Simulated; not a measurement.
SiNF:
```cif
data_F2N2Si2
_chemical_formula_sum 'Si2 N2 F2'
_space_group_name_H-M_alt 'Pmn21'
_space_group_IT_number 31
_space_group_name_Hall 'P 2ac -2'
_cell_length_a 2.88227
_cell_length_b 4.78704
_cell_length_c 4.81069
_cell_angle_alpha 90.000
_cell_angle_beta 90.000
_cell_angle_gamma 90.000
loop_
_space_group_symop_operation_xyz
  'x, y, z'
  '-x+1/2, -y, z+1/2'
  '-x, y, z'
  'x+1/2, -y, z+1/2'
loop_
_atom_site_label
_atom_site_type_symbol
_atom_site_symmetry_multiplicity
_atom_site_Wyckoff_symbol
_atom_site_fract_x
_atom_site_fract_y
_atom_site_fract_z
_atom_site_occupancy
Si1 Si 2 a 0.00000 0.38750 0.99137 1
N1 N 2 a 0.00000 0.51748 0.32399 1
F1 F 2 a 0.00000 0.05720 0.01797 1
```

Relaxed with LDA.

Task: Give the optical modes at the zone centre with their infrared activity from DFPT, DFT-LDA with PAW potentials.

Result: Transverse frequencies, without the LO–TO term; a row sums one degenerate level.

```tsv
ω (cm⁻¹)	degeneracy	IR ((D/Å)²/amu)	activity	symmetry
132	1	0.32	IR	A1
164	1	0.00	IR-inactive	A2
215	1	2.14	IR	B1
247	1	0.00	IR-inactive	B2
319	1	0.74	IR	A1
342	1	0.00	IR-inactive	A2
432	1	6.42	IR	A1
514	1	3.33	IR	B2
701	1	0.97	IR	B2
852	1	9.79	IR	B2
906	1	4.97	IR	A1
907	1	45.71	IR	B1
914	1	0.00	IR-inactive	A2
954	1	33.97	IR	A1
1018	1	6.87	IR	B2
```

Task: How high does the top mode go among those that the LO–TO term moves?

Result: 1131 cm⁻¹ for q along x, 1080 cm⁻¹ for q along y, 1149 cm⁻¹ for q along z.

Space group Pmn2_1. The start of the workflow was typed in or built on a structure type; neither database checked (COD, Materials Project) lists it. Its standing as an ambient phase is unchecked. Symmetry was held in the LDA relaxation; whether a distortion lowers the energy is not shown. The volume moved by -42 % from the start of the relaxation. A crystal of weakly bound layers computed without a dispersion correction: the cell and the soft elastic constants depend strongly on that.

Potentials: the earlier of the program's two PAW sets. The files were generated under PBE; for other functionals the program regenerates the frozen cores, and for LDA and PBEsol the local potential too.
